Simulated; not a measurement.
CmAs (Fm-3m): U = 2 eV on Cm f

The calculation used DFT, r2SCAN+U, PAW with the program's default frozen-core files, scalar-relativistic.

Command: `dft run input.yaml --threads 2 --pin off --max-ram 4096MiB --backend cpu --events-out ev --progress --plain --runs-dir out`

```yaml
crystal:
  lattice:
    - [0.0, 2.9505, 2.9505]
    - [2.9505, 0.0, 2.9505]
    - [2.9505, 2.9505, 0.0]
  atoms:
    - { symbol: Cm, position: [0.5, 0.5, 0.5], spin: 7.0 }
    - { symbol: As, position: [0.0, 0.0, 0.0] }
magnetization:
  spin_polarized: true
kpoints:
  mp_grid: { grid: [10, 10, 10] }
scf:
  occupations: { method: fermi_dirac, width: 0.03 }
hamiltonian:
  xc: r2scan
  pseudopotentials: { kind: paw }
  hubbard: { sites: [{ species: Cm, l: f, u_eff: 2 }] }
output:
  forces: true
  stress: true
  eigenvalues: true
  hubbard: { sites: [{ species: Cm, l: f }] }
  populations: true
```

Log:

```
Cm: projections on atomic orbitals take those of the free atom [Xe 4f14 5d10] 5f7 6s2 6p6 6d1 7s2, of charge +0.00 (hamiltonian.pseudopotentials.projection_atoms); the dataset's partial waves leave at most 1.5e-4 of an orbital's norm unspanned inside its sphere
As: projections on atomic orbitals take those of the free atom [Ar] 3d10 4s2 4p3, of charge +0.00 (hamiltonian.pseudopotentials.projection_atoms); the dataset's partial waves leave at most 1.7e-6 of an orbital's norm unspanned inside its sphere
Engine: dft
Pseudopotentials: kind: paw
Pseudopotential: Cm, paw, valence charge 18, recommended cutoff 500 eV (meta_gga), Cm.paw
Pseudopotential: As, paw, valence charge 15, recommended cutoff 500 eV (meta_gga), As.paw
Functional definition: r2SCAN
  parameter k0 = 0.174
  parameter k1 = 0.065
  parameter a1 = 4.9479
  exchange = r2scan_x(k0 = k0, k1 = k1, a1 = a1)
  correlation = r2scan_c
Crystal: 2 atoms, lattice volume = 51.371 Å³
Basis set: ecut = 500 eV, 1291 PW (Γ), exchange–correlation on 128×128×128 points (64 copies of the dense FFT grid, shifted against one another)
Bands: 24, of which v1, the nominal top of the filled ones, is band 17 counted from 1 (16 counted from 0)
Symmetry: 48 space group operations
Space group: Fm-3m (ITA 225), of the structure as read, at distance tolerance 3.7e-5 Å
Magnetic group: BNS 225.116 (UNI 1618), of the structure as read, at distance tolerance 3.7e-5 Å
k-points: 47 of 1000
Non-local potential: Cm, projectors of the file, l = 0: 3, l = 1: 2, l = 2: 2, l = 3: 3
Non-local potential: As, projectors of the file, l = 0: 2, l = 1: 2, l = 2: 3, l = 3: 1
PAW form: soft (Blöchl's): semilocal exchange-correlation on the pseudo side does not see the compensation charge
PAW frozen core: Cm, regenerated for the run's functional (the file was generated under x = pbe(κ = 0.804, μ = 0.2195149727645171), c = pbe(β = 0.06672455060314922))
PAW frozen core: As, regenerated for the run's functional (the file was generated under x = pbe(κ = 0.804, μ = 0.2195149727645171), c = pbe(β = 0.06672455060314922))
PAW one-centre angular grid: Cm, 2702 points (default); XC on 160 Gauss nodes
PAW one-centre angular grid: As, 590 points (default); XC on 160 Gauss nodes
[...]
  Σ components = -21067.065972   (vs F -21067.065972, Δ=0.00e0)
--- Forces (eV/Å), atoms counted from 1 ---
  atom   1  Cm     0.00000000     0.00000000     0.00000000
  atom   2  As    -0.00000000     0.00000000     0.00000000
  max |Σ_I F_I| component: 7.01e-29 eV/Å
--- Stress (GPa, compression-positive) ---
        2.233969       0.000000       0.000000
       -0.000000       2.233969      -0.000000
       -0.000000       0.000000       2.233969
  P = ⅓ Tr σ = 2.2340 GPa (22.340 kbar)
--- Band table (eV; the first three rows and the last of 94) ---
  k-point 0 ↑: bands = ["-40.3299", "-22.0163", "-22.0163", "-22.0007", "-22.0007", "-22.0007", "-9.4981", "-9.4981", "-9.4981", "1.4781", "8.3308", "8.3308", "8.3308", "8.5465", "8.7339", "8.7339", "8.7339", "13.9913", "13.9913", "13.9913", "14.2730", "14.2730", "14.2730", "15.2267"]
  k-point 1 ↑: bands = ["-40.3293", "-22.0165", "-22.0165", "-22.0007", "-22.0006", "-22.0006", "-9.5313", "-9.5000", "-9.5000", "1.6173", "8.3144", "8.3511", "8.3511", "8.5559", "8.7177", "8.7177", "8.7345", "12.7528", "13.1190", "13.1190", "14.5509", "14.5509", "14.7420", "16.2033"]
  k-point 2 ↑: bands = ["-40.3278", "-22.0168", "-22.0168", "-22.0006", "-22.0005", "-22.0005", "-9.6164", "-9.5050", "-9.5050", "2.0009", "8.2715", "8.4108", "8.4108", "8.5810", "8.6780", "8.6780", "8.7364", "11.2705", "12.1010", "12.1010", "15.0331", "15.0814", "15.0814", "17.7978"]
  k-point 46 ↓: bands = ["-35.7473", "-22.0421", "-22.0407", "-22.0264", "-22.0259", "-22.0252", "-6.7453", "-6.6765", "-6.6269", "2.7094", "10.5282", "11.0747", "11.2931", "14.8856", "15.5323", "15.8630", "15.8929", "15.9402", "16.0373", "16.1719", "17.1615", "17.9313", "18.2535", "20.0164"]
Occupation matrices written to <dir>
--- Löwdin populations: 2 sites ---
  site symbol       q [e]    m [muB]
     0     Cm     17.6143     7.2039
     1     As     15.3535    -0.2164
  spilling = 0.000976 (of n_electrons = 33.000000)
--- Occupation matrices: 1 shell (run DFT+U table (all-electron-ortho-atomic); ε = 2.21e-3) ---
  Cm0 f_5F: site group Oh (m-3m)
  Cm0 f_5F up     Tr n = 6.9764  λ = 0.995 0.995 0.995 0.998 0.998 0.998 0.999  [3× z3 0.33 (T1u 1.00) T1u(1.00) | 4× z(x2-y2) 0.25 (T2u 0.75) T2u(0.75)]
  Cm0 f_5F dn     Tr n = 0.0945  λ = 0.001 0.008 0.008 0.008 0.023 0.023 0.023  [xyz 1.00 (A2u 1.00) A2u(1.00) | 3× z(x2-y2) 0.33 (T2u 1.00) T2u(1.00) | 3× z3 0.33 (T1u 1.00) T1u(1.00)]
  Tr n, λ and their labels are of the run-group-symmetrised matrices; stabiliser: 48 of 96 elements of G0×{1,Θ} (closed), max defect 4.0e-15 at τ = 4.7e-4
```

populations.tsv:

```
# site	symbol	l	j	q_up	q_dn
# orbitals = lowdin
# n_electrons = 33.000000
# spilling = 0.000976
# projection_atom_Cm: [Xe 4f14 5d10] 5f7 6s2 6p6 6d1 7s2
# projection_atom_As: [Ar] 3d10 4s2 4p3
0	Cm	0_6S	-	0.982900	0.986669
0	Cm	0_7S	-	0.232300	0.206693
0	Cm	1_6P	-	2.989831	2.986821
0	Cm	2_6D	-	1.226298	0.926840
0	Cm	3_5F	-	6.977777	0.098153
1	As	0_4S	-	0.741950	0.755552
1	As	1_4P	-	1.828302	2.031394
1	As	2_3D	-	4.998316	4.997979
```

Site moments (μB): Cm1 6.84, As2 -0.14. Cell moment 6.99 μB.

The magnetic group in the log treats spin as a scalar label, without spin–orbit coupling.

The PAW files were made with PBE; the program remakes their cores once for the run's functional and then keeps them frozen. Spin–orbit coupling is left out although heavy atoms are present. In at least one run the program's final test of stability wasn't made or came to no verdict. With open f shells a run can end in a state that isn't the lowest. The state reached may lie above the lowest one, so it isn't offered as the ground state. These are results for the start and cell typed. The real compound can order otherwise, in a larger cell, or not at all, since semilocal functionals at zero temperature often overstate magnetism.

It took 15 s on 2 threads of Arm Neoverse V1 (shared host), peak memory 0.66 GiB.
